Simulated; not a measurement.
# Computed properties of SiRu

SiRu (CsCl type, Pm-3m), a = b = c = 2.893 Å, α = β = γ = 90.00°.

Space group Pm-3m (No. 221), CsCl type; conventional cell a = 2.893 Å, b = 2.893 Å, c = 2.893 Å, α = 90.00°, β = 90.00°, γ = 90.00°.

Method: LDA in a plane-wave PAW code. The cell and atoms are relaxed at this level. Other levels are named where they apply.

**Cell and energy**

```json
{
  "volume_per_atom": "12.10 Å³",
  "density": "8.86 g/cm³",
  "Formation energy from the elements (no fitted shifts)": "-706 meV/atom"
}
```

**Electronic structure**

```json
{
 "electronic_character": "metallic (no gap)",
 "Density of states at the Fermi level": "0.10 states/eV per atom (mean over ±0.08 eV)"
}
```

**Mechanics**

```json
{
 "Bulk modulus (Birch–Murnaghan fit)": "288 GPa",
 "Pressure derivative B′": "4.7",
 "Elastic constants (relaxed ions, GPa)": "C11 = 560, C12 = 153, C44 = 88.1",
 "mechanical_stability": "stable (all eigenvalues of C positive)",
 "hill_bulk_and_shear_moduli": "288 and 124 GPa",
 "Young's modulus": "325 GPa",
 "Poisson's ratio": "0.31",
 "debye_temperature_from_the_elastic_constants": "543 K"
}
```

**Phonons**

```json
{
 "highest_zone_centre_frequency": "241 cm⁻¹",
 "zone_centre_stability": "no imaginary mode at Γ"
}
```

The workflow started from a Materials Project entry (that database holds measured and hypothetical structures alike); the Crystallography Open Database copy checked does not list it. Its standing as an ambient phase is unchecked. The LDA relaxation kept the symmetry of its start. No spin polarisation was allowed. As this level gives no gap, shear constants depend on the k-mesh and smearing (Fermi–Dirac, 0.1 eV here). As this level gives no gap, phonon frequencies hold no LO–TO term and depend on the k-mesh and smearing (Fermi–Dirac, 0.1 eV here). The references are the lowest solids computed at this level, not always the standard phases. Spin–orbit coupling is left out wherever it is not named.

Potentials: the later of the program's two PAW sets.
